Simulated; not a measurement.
hypothetical Au (diamond)

```
Au
1.0
    0.00000     3.01252     3.01252
    3.01252     0.00000     3.01252
    3.01252     3.01252     0.00000
Au
2
Cartesian
  4.51877   4.51877   4.51877
  3.01252   3.01252   3.01252
```

The slice is a {100} plane (indices of the conventional cell) through the point (0.750, 0.750, 0.750) (fractional), spanned by u = [100] and v = [0 1 -1] in vectors of this cell: u (4.26 Å) and v (4.26 Å, at 90° to u). It covers one period; positions are fractions (u, v).

Level of theory: PBEsol (plane waves to 420 eV, PAW, scalar-relativistic). k mesh 13×13×13. Near the nuclei the fields are pseudised (PAW); where an atom keeps semicore shells as valence, they peak there. Au was placed on the diamond prototype; in this space group it isn't among the measured cells at hand, so it is a hypothetical phase, unless it forms under other conditions; the measured ambient cells at hand have space group No. 225. Au was relaxed with its symmetry unable to fall. Spin-orbit coupling is left out, though Au is heavy.

Q: Sketch the valence electron density on this plane as a map.

A: 
```
|99986543322233456899|
|99876433222223346789|
|88765432222222345678|
|66654322221222234566|
|55443322111112233445|
|44332211110111122334|
|33322211000001122233|
|33222110000000112223|
|32222110000000112222|
|32222100000000011222|
|32222110000000112222|
|33222110000000112223|
|33322211000001122233|
|44332211110111122334|
|55443322111112233445|
|66654322221222234566|
|88765432222222345678|
|99876433222223346789|
|99986543322233456899|
|99986543333333456899|
```
Scale: ten equal steps from -1.81 (start of '0') to 1.18 (end of '9'), in the order '0123456789'. Values: log₁₀ of the valence density in e/Å³. The map has 20 points along u (one character each, u = 0 at the left) and 20 along v (v = 0 in the bottom row). The scale is logarithmic, as a density can span decades between atoms and voids.
